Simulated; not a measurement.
SrLiSbS₃ — ¹²³Sb NMR of the central transition

Cell: a measured structure from the Crystallography Open Database (COD), taken as it stands.

Space group P2_1/c (No. 14); a = 5.9300, b = 12.3260, c = 7.9410 Å, β = 90.31°.

| site | Wyckoff | site symmetry | x | y | z |
| --- | --- | --- | --- | --- | --- |
| Li | 4e | 1 | 0.2535 | 0.7363 | 0.3642 |
| Sr | 4e | 1 | 0.7548 | 0.5769 | 0.1530 |
| Sb | 4e | 1 | 0.7347 | 0.9089 | 0.1509 |
| S13 | 4e | 1 | 0.3310 | 0.8799 | 0.1362 |
| S17 | 4e | 1 | 0.8126 | 0.7713 | 0.3669 |
| S21 | 4e | 1 | 0.7418 | 0.0666 | 0.3455 |

One atom of each set is listed.

The numbers come from a DFT calculation (PBE, plane waves and PAW, scalar-relativistic, 420 eV cutoff, Γ-centred 5×3×4 k-points, Fermi–Dirac smearing 0.02 eV).

¹²³Sb has I = 7/2 and Q = -692.0 mb (Pyykkö 2018); at 35.2 T its Larmor frequency is ν₀ = 195.5 MHz (from the bare nuclear moment; shielding lowers the observed one by a per cent or two). Only the quadrupole interaction is simulated: positions count from each site's isotropic chemical shift, and shift anisotropy, dipolar and J coupling are left out.

(1) What does the ¹²³Sb spectrum (static powder) show for each site?

Answers

(1) 

```tsv
site	first shell	C_Q (MHz)	η	P_Q (MHz)	δ_QIS (ppm)	breadth (kHz)
Sb	3 S at 2.42–2.48 Å; also 1 S at 3.20 Å	364	0.32	371	-9168	11629
```

δ_QIS = −(ν_Q²/30ν₀²)[I(I+1) − 3/4](1 + η²/3) × 10⁶ ppm with ν_Q = 3|C_Q|/[2I(2I−1)]; it falls as 1/B₀² in ppm, and the breadth as 1/B₀ in kHz.

At Sb V_zz stands upright on the plane through its three neighbours (within 12°).

The largest force is 0.5 eV/Å, so the atoms aren't at the calculated equilibrium and relaxing them would move these values. Without spin–orbit coupling (the program notes it for Sb) the gradients can shift by some per cent, and by up to a factor of two, as the program warns. With these PAW files V_zz is typically within 2 to 3 % of all-electron values, but misses above 10 % occur on Sb.

Cost: a run of the calculation behind this (24 atoms in its input) took 2.7 min (wall time) on one thread of Arm Neoverse V1, with a peak memory of 1.4 GiB. Launch command: `dft run input.yaml --threads 1 --pin off --max-ram 3072MiB --backend cpu --events-out ev --progress --plain --runs-dir out`. The host was shared, and the program was a development build.
